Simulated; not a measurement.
Q: Each is relaxed and computed with PBEsol in a plane-wave PAW code. Which is the only metal?
A. LiF, zinc blende
B. WC, zinc blende
C. SnC, wurtzite
D. B4C, R-3m (B on 18h, B on 18h, C on 6c, C on 3b)

A: B, WC, zinc blende. WC: metal; SnC: gap 0.96 eV (direct); B4C: gap 1.46 eV (indirect); LiF: gap 7.68 eV (direct). Typed or built starts, not in the databases checked: WC, zinc blende; SnC, wurtzite; LiF, zinc blende. Not the usual ambient phase: WC, zinc blende; LiF, zinc blende. Hypothetical compound, not known in bulk: SnC. The B4C cell is an idealised ordering with all-boron icosahedra and C–C–C chains; real boron carbide mostly has C–B–C chains and carbon in the icosahedra, so this gap is not that of the real material. All cells were relaxed under the symmetry of their starts (and spin orders); stability against distortions was not tested throughout. Rows with no word on spin ran without spin polarisation. Spin–orbit coupling is left out wherever it is not named.

Potentials: the earlier of the program's two PAW sets. The files were generated under PBE; for other functionals the program regenerates the frozen cores, and for LDA and PBEsol the local potential too.
